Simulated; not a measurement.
TiH2 (space group I4/mmm): energy against volume

TiH$_{2}$ (space group I4/mmm)

```yaml
crystal:
  lattice:
    - [-1.59929, 1.59929, 2.10888]
    - [1.59929, -1.59929, 2.10888]
    - [1.59929, 1.59929, -2.10888]
  atoms:
    - { symbol: Ti, position: [0.00000, 0.00000, 0.00000] }
    - { symbol: H, position: [0.25000, 0.75000, 0.50000] }
    - { symbol: H, position: [0.75000, 0.25000, 0.50000] }
```

The volume is varied about the relaxed value V₀ at fixed cell shape. Symmetry pins the atoms to their sites.

All values below come from PBE (plane waves to 420 eV, PAW, scalar-relativistic). k mesh 20×20×20 (Γ-centred), Fermi-Dirac smearing 0.05 eV. E stands for the smeared free energy. Stress and pressure are positive under compression. With the shape held, the modulus is that of even scaling; a crystal free to change shape is softer. This is one of several known forms of TiH2; the measured ambient cells at hand have space group No. 225. TiH2 is run without spin polarisation. TiH2 was relaxed with its symmetry unable to fall. The zero of ΔE is the relaxed starting cell.

| V/V₀ | ΔE (meV/atom) | P (GPa) |
|---|---|---|
| 0.840 | 108 | 34.6 |
| 0.872 | 65 | 25.3 |
| 0.904 | 34 | 17.4 |
| 0.936 | 14 | 10.6 |
| 0.968 | 3 | 4.9 |
| 1.000 | 0 | 0.0 |
| 1.032 | 3 | -4.2 |
| 1.064 | 12 | -7.7 |
| 1.096 | 25 | -10.8 |
| 1.128 | 42 | -13.4 |
| 1.160 | 63 | -15.6 |

Key numbers:

```yaml
pressure_at_the_smallest_volume: 34.6 GPa
energy_cost_of_the_largest_compression: 108 meV/atom
energy_cost_of_the_largest_expansion: 63 meV/atom
Bulk modulus at fixed cell shape B₀ (third-order Birch-Murnaghan fit): 141 GPa
Pressure derivative B₀′ (fit): 3.9
equilibrium_volume_of_the_fit: 7.19 Å³/atom
Pressure for 5 % compression (fit): 8.0 GPa
```

The 11 points together took about 2.3 core-minutes (a rough figure).

(Under strain, the slope of the energy per volume gives the stress and its curvature an elastic modulus.)
